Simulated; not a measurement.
Q: Write an input for a single-point calculation of RaFe3 with PBE (scalar-relativistic), a cutoff of 600 eV (density cutoff 5 times that), a Γ-centred 6×6×6 mesh and Gaussian smearing of 0.05 eV, with collinear spin, starting moments 0.00, 2.50, 2.50, 2.50 μB on the atoms in order. Forces, stress and eigenvalues are wanted, and also Löwdin populations. The structure:
```
CELL_PARAMETERS angstrom
-2.2453983775 2.2453983775 5.0014985941
2.2453983775 -2.2453983775 5.0014985941
2.2453983775 2.2453983775 -5.0014985941
ATOMIC_POSITIONS crystal
Ra 0.0000000000 0.0000000000 0.0000000000
Fe 0.5000000000 0.5000000000 0.0000000000
Fe 0.7500000000 0.2500000000 0.5000000000
Fe 0.2500000000 0.7500000000 0.5000000000
```

A: 
```yaml
crystal:
  lattice:
    - [-2.2453983775, 2.2453983775, 5.0014985941]
    - [2.2453983775, -2.2453983775, 5.0014985941]
    - [2.2453983775, 2.2453983775, -5.0014985941]
  atoms:
    - { symbol: Ra, position: [0.0, 0.0, 0.0] }
    - { symbol: Fe, position: [0.5, 0.5, 0.0], spin: 2.5 }
    - { symbol: Fe, position: [0.75, 0.25, 0.5], spin: 2.5 }
    - { symbol: Fe, position: [0.25, 0.75, 0.5], spin: 2.5 }
basis:
  ecutwfc: 600
  ecutrho_ratio: 5
kpoints:
  mp_grid: { grid: [6, 6, 6] }
hamiltonian:
  xc: pbe
scf:
  occupations: { method: gaussian, width: 0.05 }
output:
  forces: true
  stress: true
  eigenvalues: true
  populations: true
magnetization:
  spin_polarized: true
```

Run as written, it has 68 valence electrons, 3323 plane waves at Γ, 16 symmetry operations and 30 irreducible k-points; it took 15 SCF iterations in all. 

The start was a prototype's sites filled with these elements, not a measured cell.

Timing: the PBE single point behind this (4 atoms in its input) took 38 s (wall time) on 2 threads (processor not recorded). The program was a development build.
